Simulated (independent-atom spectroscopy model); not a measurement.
# X-ray reflectivity of Hf / Ga₂O₃ / Si₃N₄ / SiO₂

Model calculation of the specular X-ray reflectivity by Parratt recursion with Névot-Croce roughness and Henke factors; no beam divergence or background; θ is the grazing angle of incidence, not 2θ. Photon energy 8047.8 eV; layers from the top.

| layer | density (g/cm³) | thickness (nm) | roughness of its top (nm) |
| --- | --- | --- | --- |
| Hf | 13.09 | 31.3 | 0.5 |
| Ga₂O₃ | 5.44 | 8.4 | 0.92 |
| Si₃N₄ | 2.84 | 31.4 | 0.28 |
| SiO₂ | 2.2 | substrate | 0.97 |

(θ (°), log₁₀ R): (0.060, -0.01), (0.070, -0.01), (0.080, -0.01), (0.090, -0.01), (0.100, -0.02), (0.110, -0.02), (0.120, -0.02), (0.130, -0.02), (0.140, -0.02), (0.150, -0.03), (0.160, -0.03), (0.170, -0.03), (0.180, -0.03), (0.190, -0.03), (0.200, -0.04), (0.210, -0.04), (0.220, -0.04), (0.230, -0.04), (0.240, -0.04), (0.250, -0.05), (0.260, -0.05), (0.270, -0.05), (0.280, -0.06), (0.290, -0.06), (0.300, -0.06), (0.310, -0.07), (0.320, -0.07), (0.330, -0.08), (0.340, -0.08), (0.350, -0.09), (0.360, -0.09), (0.370, -0.10), (0.380, -0.11), (0.390, -0.12), (0.400, -0.13), (0.410, -0.15), (0.420, -0.17), (0.430, -0.21), (0.440, -0.25), (0.450, -0.33)

The reflectivity stays below one half from 0.45° on. Away from its ends the grid shows no minima deeper than 0.02 in log₁₀ R, and log₁₀ R is -0.3 at 0.45°.
